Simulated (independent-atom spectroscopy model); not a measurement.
## X-ray reflectivity of Ti / W / SnO₂ / InP

Model calculation of the specular X-ray reflectivity by Parratt recursion with Névot-Croce roughness and Henke factors; no beam divergence or background; θ is the grazing angle of incidence, not 2θ. Photon energy 6930.3 eV; layers from the top.

| layer | density (g/cm³) | thickness (nm) | roughness of its top (nm) |
| --- | --- | --- | --- |
| Ti | 4.14 | 29.1 | 0.42 |
| W | 18.94 | 2.31 | 0.35 |
| SnO₂ | 6.06 | 1.72 | 0.16 |
| InP | 4.81 | substrate | 0.45 |

(θ (°), log₁₀ R): (0.080, -0.02), (0.110, -0.03), (0.140, -0.04), (0.170, -0.06), (0.200, -0.07), (0.230, -0.09), (0.260, -0.12), (0.290, -0.17), (0.320, -0.29), (0.350, -0.85), (0.380, -0.73), (0.410, -0.67), (0.440, -1.44), (0.470, -1.23), (0.500, -0.81), (0.530, -0.90), (0.560, -1.33), (0.590, -1.45), (0.620, -1.11), (0.650, -1.05), (0.680, -1.23), (0.710, -1.56), (0.740, -1.54), (0.770, -1.33), (0.800, -1.30), (0.830, -1.46), (0.860, -1.73), (0.890, -1.77), (0.920, -1.60), (0.950, -1.55), (0.980, -1.67), (1.010, -1.91), (1.040, -2.03), (1.070, -1.90), (1.100, -1.81), (1.130, -1.88), (1.160, -2.07), (1.190, -2.27), (1.220, -2.22), (1.250, -2.10), (1.280, -2.10), (1.310, -2.25), (1.340, -2.47), (1.370, -2.55), (1.400, -2.43), (1.430, -2.37), (1.460, -2.44), (1.490, -2.65), (1.520, -2.85), (1.550, -2.80), (1.580, -2.68), (1.610, -2.68), (1.640, -2.84), (1.670, -3.10), (1.700, -3.21), (1.730, -3.07), (1.760, -2.99), (1.790, -3.08), (1.820, -3.33), (1.850, -3.62)

The reflectivity stays below one half from 0.35° on. Away from its ends the grid shows 10 minima deeper than 0.02 in log₁₀ R, and log₁₀ R is -3.6 at 1.85°.
